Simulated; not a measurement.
Ag2O:
```
Ag2O
1.0
    4.75658     0.00000     0.00000
    0.00000     4.75658     0.00000
    0.00000     0.00000     4.75658
Ag O
4 2
Direct
  0.75000   0.75000   0.75000
  0.75000   0.25000   0.25000
  0.25000   0.25000   0.75000
  0.25000   0.75000   0.25000
  0.00000   0.00000   0.00000
  0.50000   0.50000   0.50000
```

Relaxed with r²SCAN.

**Question.** Give the optical modes at the zone centre with their infrared activity from DFPT, r²SCAN (plane waves, PAW).

**Answer.** Transverse frequencies, without the LO–TO term; a row sums one degenerate level.

```tsv
ω (cm⁻¹)	degeneracy	IR ((D/Å)²/amu)	activity	symmetry
45	3	0.00	IR-inactive	T2u
64	2	0.00	IR-inactive	Eu
94	3	0.06	IR	T1u
255	1	0.00	IR-inactive	A2u
436	3	0.00	IR-inactive	T2g
549	3	26.39	IR	T1u
```

**Question.** How high does the top mode go among those that the LO–TO term moves?

**Answer.** 574 cm⁻¹ for q along x.

Space group Pn-3m. The cell was relaxed with r²SCAN under the symmetry of its start; of distortions, only those at the zone centre were tested. The run is not spin-polarised.

Potentials: the later of the program's two PAW sets.
